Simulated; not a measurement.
Input:

Input:
```yaml
crystal:
  lattice:
    - [4.5142423795, 0.0, 0.0]
    - [-2.2571211897, 3.9094485795, 0.0]
    - [0.0, 0.0, 2.798967904]
  atoms:
    - { symbol: Ti, position: [0.0, 0.0, 0.0] }
    - { symbol: Ti, position: [0.3333333333, 0.6666666667, 0.5] }
    - { symbol: Ti, position: [0.6666666667, 0.3333333333, 0.5] }
kpoints:
  mp_grid: { grid: [11, 11, 15] }
  band_path:
    path:
      - [[0.0, 0.0, 0.0], [0.5, 0.0, 0.0], [0.3333333333, 0.3333333333, 0.0], [0.0, 0.0, 0.0], [0.0, 0.0, 0.5], [0.5, 0.0, 0.5], [0.3333333333, 0.3333333333, 0.5], [0.0, 0.0, 0.5]]  # Γ-M-K-Γ-A-L-H-A
      - [[0.5, 0.0, 0.5], [0.5, 0.0, 0.0]]  # L-M
      - [[0.3333333333, 0.3333333333, 0.5], [0.3333333333, 0.3333333333, 0.0]]  # H-K
    npoints: 12
basis: { xc_grid: 2 }
hamiltonian:
  xc: pbesol
  pseudopotentials: { paw: { folder: ./paw }, kind: paw }
scf:
  n_extra_bands: 8
  convergence: { dr2_threshold: 0.0000000001 }
  occupations: { method: gaussian, width: 0.1 }
checkpoint: { write: metal.run }
output:
  forces: true
  stress: true
  eigenvalues: true
  cutoff_correction: 700 eV
  dos:
    e_range: [-15.0, 12.0]
    de: 0.05
    nscf_kmesh: { grid: [16, 16, 22] }
    projected: { site_lists: { cell: [Ti] } }
```

Output (shortened):

```
Pseudopotential: Ti, paw, valence charge 12
Functional definition: PBEsol
Crystal: 3 atoms, lattice volume = 49.397 Å³
Basis set: ecut = 420 eV, 951 PW (Γ), exchange–correlation on 64×64×40 points (8 copies of the dense FFT grid, shifted against one another)
Bands: 26, of which v1, the nominal top of the filled ones, is band 18 counted from 1 (17 counted from 0)
Symmetry: 24 space group operations
Space group: P6/mmm (ITA 191), of the structure as read, at distance tolerance 3.7e-5 Å
k-points: 128 of 1815
SCF iter   1: F=—  HF=-7422.516466 eV  |F-HF|=—  |Δ(HF+E_count)|=         —  Δρ=6.70e-2  dr2=2.46e0  ethr=3.10e-3  ⟨swp⟩=3.8  Hψ=11128  notcnv=0
preconditioner: auto → none
SCF iter   2: F=—  HF=-7421.962205 eV  |F-HF|=—  |Δ(HF+E_count)|=   5.54e-1  Δρ=3.62e-2  dr2=8.34e-1  ethr=3.10e-3  ⟨swp⟩=2.4  Hψ=5881  notcnv=0  defer=333
SCF iter   3: F=—  HF=-7421.748704 eV  |F-HF|=—  |Δ(HF+E_count)|=   2.14e-1  Δρ=2.32e-3  dr2=1.58e-3  ethr=2.32e-3  ⟨swp⟩=2.1  Hψ=4381  notcnv=0  defer=333
SCF iter   4: F=—  HF=-7421.749662 eV  |F-HF|=—  |Δ(HF+E_count)|=   9.57e-4  Δρ=5.79e-4  dr2=1.42e-4  ethr=4.38e-6  ⟨swp⟩=2.0  Hψ=6283  notcnv=0  defer=327
SCF iter   5: F=—  HF=-7421.749685 eV  |F-HF|=—  |Δ(HF+E_count)|=   2.37e-5  Δρ=1.85e-4  dr2=2.14e-5  ethr=3.95e-7  ⟨swp⟩=2.0  Hψ=4909  notcnv=0  defer=327
SCF iter   6: F=—  HF=-7421.749648 eV  |F-HF|=—  |Δ(HF+E_count)|=   3.76e-5  Δρ=7.12e-5  dr2=5.04e-6  ethr=5.96e-8  ⟨swp⟩=2.0  Hψ=4309  notcnv=0  defer=327
SCF iter   7: F=—  HF=-7421.749648 eV  |F-HF|=—  |Δ(HF+E_count)|=   4.79e-8  Δρ=1.14e-5  dr2=1.09e-7  ethr=1.40e-8  ⟨swp⟩=1.2  Hψ=3025  notcnv=0  defer=327
SCF iter   8: F=—  HF=-7421.749648 eV  |F-HF|=—  |Δ(HF+E_count)|=   1.76e-7  Δρ=1.32e-6  dr2=7.39e-10  ethr=3.02e-10  ⟨swp⟩=1.6  Hψ=3318  notcnv=0  defer=327
SCF iter   9: F=-7421.749648 eV  HF=-7421.749648 eV  |F-HF|=9.09e-13  |Δ(HF+E_count)|=  2.79e-10  Δρ=1.52e-7  dr2=6.57e-12  ethr=1.00e-12  ⟨swp⟩=8.7  Hψ=12867  notcnv=0
SCF 1 converged in 9 iterations: F = -7421.749648 eV  dr2 = 6.57e-12
NSCF: frozen V_eff on 111 k-points
NSCF: frozen V_eff on 360 k-points
SCF converged after 9 iterations
Free energy (F): -7421.749648 eV
Harris-Foulkes:  -7421.749648 eV  (|F-HF|=9.09e-13)
Internal energy: -7421.735986 eV  (E = F + TS)
E sigma→0 (E₀):  -7421.742817 eV
Entropy (-TS):   -0.013661 eV (-4.554 meV/atom)
Estimated correction to a cutoff of 700 eV: -0.006075 eV
Fermi energy:    13.896358 eV
--- Per-component energies (eV) ---
  E_band       = -445.771791
  E_kinetic    = 846.283463
  E_local      = -2541.707449  (includes V_loc(G=0)·N_el)
  E_nonlocal   = 186.322644
  E_hartree    = 1010.708177
  E_xc         = -346.579258
  E_vxc        = -436.072907  (∫ρ·V_xc dr)
  E_paw        = -3052.490504  (= ΣΔE_a)
  E_vpaw       = -522.013752  (= ΣTr[D̂ρ^β])
  E_aug_tail   = -0.000248  (compensation charges beyond the density's cutoff)
  E_ewald      = -3524.690965
  E_core_change = 0.418154  (= ΣΔE_core)
  E_smearing   = -0.013661  (= −TS)
  E_closure    = 0.000000  (closes the sum)
  Σ components = -7421.749648   (vs F -7421.749648, Δ=0.00e0)
  [band-id]    e_kinetic+e_local+e_nonlocal+2·e_hartree+e_vxc+e_vpaw+e_augmentation_tail = -445.771895   (vs E_band -445.771791, Δ=-1.04e-4)
--- Forces (eV/Å), atoms counted from 1 ---
  atom   1  Ti     0.00000000     0.00000000     0.00000000
  atom   2  Ti     0.00000000     0.00000000     0.00000000
  atom   3  Ti     0.00000000     0.00000000     0.00000000
  max |Σ_I F_I| component: 1.30e-16 eV/Å
--- Stress (GPa, compression-positive) ---
       -0.001008       0.000000       0.000000
        0.000000      -0.001008       0.000000
        0.000000       0.000000      -0.000836
  P = ⅓ Tr σ = -0.0010 GPa (-0.010 kbar)
--- Band table (eV; the first three rows and the last of 128) ---
  k-point 0: bands = ["-42.6432", "-42.3787", "-42.1875", "-19.0927", "-19.0927", "-19.0094", "-19.0094", "-18.6698", "-18.4505", "-18.3602", "-18.3254", "-18.3254", "7.7322", "11.8327", "13.1778", "13.1778", "13.2769", "13.2769", "13.8874", "14.6073", …
  k-point 1: bands = ["-42.6396", "-42.3766", "-42.1848", "-19.0877", "-19.0877", "-19.0063", "-19.0063", "-18.6905", "-18.4759", "-18.3812", "-18.3259", "-18.3259", "7.8367", "11.9170", "13.1031", "13.1031", "13.2235", "13.2235", "14.0266", "14.6974", …
  k-point 2: bands = ["-42.6295", "-42.3709", "-42.1773", "-19.0735", "-19.0735", "-18.9976", "-18.9976", "-18.7487", "-18.5473", "-18.4401", "-18.3275", "-18.3275", "8.1427", "12.1480", "12.8963", "12.8963", "13.0763", "13.0763", "14.4345", "14.9656", …
  k-point 127: bands = ["-42.5591", "-42.2416", "-42.2202", "-19.2766", "-19.1216", "-19.0797", "-18.8598", "-18.8128", "-18.7910", "-18.6769", "-18.6011", "-18.2585", "11.1473", "12.2095", "12.5085", "12.6857", "12.8800", "12.9448", "14.2675", "14.5637", …
```

Cost: very roughly 30 core-seconds on shared cores.

This is a known high-pressure phase of the composition, computed here at zero pressure and temperature. Symmetry was held in the PBEsol relaxation; whether a distortion lowers the energy is not shown. No spin polarisation was allowed.

Potentials: the earlier of the program's two PAW sets. The files were generated under PBE; for other functionals the program regenerates the frozen cores, and for LDA and PBEsol the local potential too.

The program is a plane-wave DFT code.
